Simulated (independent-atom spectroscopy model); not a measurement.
**MnBi₂Te₄: microprobe k-ratios**

Material: MnBi₂Te₄, density 7.362 g/cm³ (from a cell in the Crystallography Open Database). k-ratios are calculated against notional pure-element standards by Monte Carlo with 8000 tracks; absorption is included, secondary fluorescence is not, and H to Be give no line.

Beam 25 keV at normal incidence, take-off angle 52.5°.

```csv
line,mass share (%),k-ratio,k / mass fraction,escaping fraction,mean depth (nm)
Mn Kα,5.6,0.0536,0.96,0.79,500
Bi Mα,42.5,0.391,0.92,0.62,560
Te Lα,51.9,0.437,0.84,0.69,530
```

Run: 0.86 s of CPU time on 1 thread of Intel(R) Xeon(R) Processor @ 2.60GHz (shared host), peak memory 0.87 GiB. The time includes the standards where they had not yet been cached.
